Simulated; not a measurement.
**The Sn–O system**

Level of theory: DFT PBE, scalar-relativistic, plane waves, PAW. No spin polarisation.

Energies over the elements count from the elements' standard structures at the same level (O₂ as a molecule), with no fitted energy shifts. The references include grey tin.

These are static total energies at zero pressure. Weakly bound directions are ill-defined at this level, which has no dispersion term (Sn3O2 R-3m, SnO P4/nmm). Kohn–Sham gaps at this level usually fall short of measured ones.

Database cells and invented structures were relaxed alike (other known phases may be missing); the table has the lowest at each composition. Materials Project cells can be hypothetical.

| phase | lowest structure | reached from | V (Å³/atom) | ΔE_f (eV/atom) | above hull (eV/atom) | gap on mesh (eV) |
| --- | --- | --- | --- | --- | --- | --- |
| Sn3O | Im-3m (No. 229) | random cell | 23.3 | -0.009 | 0.621 | 0.00 |
| Sn3O2 | R-3m (No. 166) | anti-tetradymite type (R-3m) | 21.0 | -0.638 | 0.371 | 0.00 |
| SnO | P4/nmm (No. 129) | a cell as deposited in COD | 19.0 | -1.261 | 0.000 | 0.50 |
| Sn3O4 | Pmmm (No. 47) | a Materials Project cell (its symmetry changed) | 18.3 | -1.156 | 0.255 | 0.00 |
| Sn2O3 | Cm (No. 8) | random cell without symmetry | 20.3 | -1.275 | 0.196 | 0.49 |
| SnO2 | P4_2/mnm (No. 136) | a measured cell (COD) | 12.6 | -1.612 | 0.000 | 0.68 |
| SnO3 | P6_3/mmc (No. 194) | anti-Na3As type (P6_3/mmc) | 11.6 | -0.346 | 0.863 | 0.00 |

On the hull of the phases computed: SnO, SnO2. The deepest is SnO2 at -1.612 eV/atom.

Sn2O3 in this cell would release 196 meV/atom by parting into 60.0 % SnO2 + 40.0 % SnO (shares of atoms). Sn3O4 in this cell would release 255 meV/atom by parting into 42.9 % SnO2 + 57.1 % SnO (shares of atoms). Sn3O2 in this cell would release 0.37 eV/atom by parting into 20.0 % Sn + 80.0 % SnO (shares of atoms). Some structure types and database cells were kept out of the candidates from the start, so a known form may be missing.
